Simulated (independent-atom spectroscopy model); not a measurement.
**X-ray reflectivity of ZnSe / CaF₂ / SrTiO₃**

Calculated: specular X-ray reflectivity by Parratt recursion with Névot-Croce roughness and Henke factors; no beam divergence or background; θ is the grazing angle of incidence, not 2θ. Photon energy 8047.8 eV; layers from the top.

```csv
layer,density (g/cm³),thickness (nm),roughness of its top (nm)
ZnSe,4.66,36.3,0.62
CaF₂,3.05,2.12,0.22
SrTiO₃,5.12,substrate,0.43
```

| θ (°) | log₁₀ R |
| --- | --- |
| 0.08 | -0.01 |
| 0.11 | -0.01 |
| 0.14 | -0.01 |
| 0.17 | -0.02 |
| 0.2 | -0.03 |
| 0.23 | -0.04 |
| 0.26 | -0.05 |
| 0.29 | -0.20 |
| 0.32 | -0.65 |
| 0.35 | -1.00 |
| 0.38 | -1.29 |
| 0.41 | -1.79 |
| 0.44 | -1.46 |
| 0.47 | -2.00 |
| 0.5 | -2.23 |
| 0.53 | -1.86 |
| 0.56 | -2.25 |
| 0.59 | -2.93 |
| 0.62 | -2.24 |
| 0.65 | -2.34 |
| 0.68 | -3.31 |
| 0.71 | -2.80 |
| 0.74 | -2.51 |
| 0.77 | -2.92 |
| 0.8 | -3.91 |
| 0.83 | -2.87 |
| 0.86 | -2.84 |
| 0.89 | -3.60 |
| 0.92 | -3.68 |
| 0.95 | -3.05 |
| 0.98 | -3.21 |
| 1.01 | -4.48 |
| 1.04 | -3.65 |
| 1.07 | -3.28 |
| 1.1 | -3.60 |
| 1.13 | -5.84 |
| 1.16 | -3.74 |
| 1.19 | -3.54 |
| 1.22 | -4.02 |
| 1.25 | -5.24 |
| 1.28 | -3.89 |
| 1.31 | -3.82 |
| 1.34 | -4.47 |
| 1.37 | -4.98 |
| 1.4 | -4.09 |
| 1.43 | -4.12 |
| 1.46 | -4.97 |
| 1.49 | -4.96 |
| 1.52 | -4.32 |
| 1.55 | -4.45 |

The reflectivity stays below one half from 0.32° on. Away from its ends the grid shows 11 minima deeper than 0.02 in log₁₀ R, and log₁₀ R is -4.4 at 1.55°. Above the critical angle this step would barely resolve the fastest fringes.
